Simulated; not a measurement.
MgSe (wurtzite), relaxed with HSE06 (plane waves, PAW): a = 4.2297 Å, b = 4.2297 Å, c = 6.8108 Å, α = 90.00°, β = 90.00°, γ = 120.00°.

```
Quantity              Value
--------------------  -----
gap (eV)               3.61
B₀ by P(V) fit (GPa)   48.8
```

Problem. The same phase is relaxed and computed with PBE in the same code. What are the cell and these values now?

Solution. a = 4.257 Å, b = 4.257 Å, c = 6.865 Å, α = 90.00°, β = 90.00°, γ = 120.00°.

- gap (eV) = 2.56
- B₀ by P(V) fit (GPa) = 44.9

Standing as an ambient phase not checked: MgSe, wurtzite. All cells were relaxed under the symmetry of their starts (and spin orders); stability against distortions was not tested throughout. Scalar-relativistic: spin–orbit coupling is off unless named, which matters more the heavier the elements.

Potentials: the later of the program's two PAW sets.

The program is a plane-wave DFT code.
